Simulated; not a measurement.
Harmonic vibrational thermodynamics of CdO (rock salt, Fm-3m) at fixed volume, r²SCAN (plane waves, PAW). The rows extrapolate the 0 K crystal and know nothing of melting or changes of phase.

```json
[
 {"T (K)": "50", "F_vib (meV/atom)": "42.2", "S (J/K per mol of atoms)": "2.3", "C_V (J/K per mol of atoms)": "5.3"},
 {"T (K)": "100", "F_vib (meV/atom)": "39.5", "S (J/K per mol of atoms)": "[?]", "C_V (J/K per mol of atoms)": "[?]"},
 {"T (K)": "200", "F_vib (meV/atom)": "24.8", "S (J/K per mol of atoms)": "19.5", "C_V (J/K per mol of atoms)": "19.5"},
 {"T (K)": "300", "F_vib (meV/atom)": "0.0", "S (J/K per mol of atoms)": "28.0", "C_V (J/K per mol of atoms)": "22.2"},
 {"T (K)": "400", "F_vib (meV/atom)": "-32.6", "S (J/K per mol of atoms)": "34.6", "C_V (J/K per mol of atoms)": "23.3"},
 {"T (K)": "600", "F_vib (meV/atom)": "-114.8", "S (J/K per mol of atoms)": "44.2", "C_V (J/K per mol of atoms)": "24.2"},
 {"T (K)": "800", "F_vib (meV/atom)": "[?]", "S (J/K per mol of atoms)": "51.2", "C_V (J/K per mol of atoms)": "[?]"},
 {"T (K)": "1000", "F_vib (meV/atom)": "[?]", "S (J/K per mol of atoms)": "56.7", "C_V (J/K per mol of atoms)": "[?]"}
]
```

Q: Fill in the missing entries.

A: 
- 1000, C_V (J/K per mol of atoms): 24.7
- 1000, F_vib (meV/atom): -326.0
- 100, C_V (J/K per mol of atoms): 12.3
- 100, S (J/K per mol of atoms): 8.3
- 800, C_V (J/K per mol of atoms): 24.5
- 800, F_vib (meV/atom): -214.0

The r²SCAN relaxation kept the symmetry of its start; phonons on a q-mesh show no instability. The volume moved by 20 % from the start of the relaxation.

Potentials: the later of the program's two PAW sets.
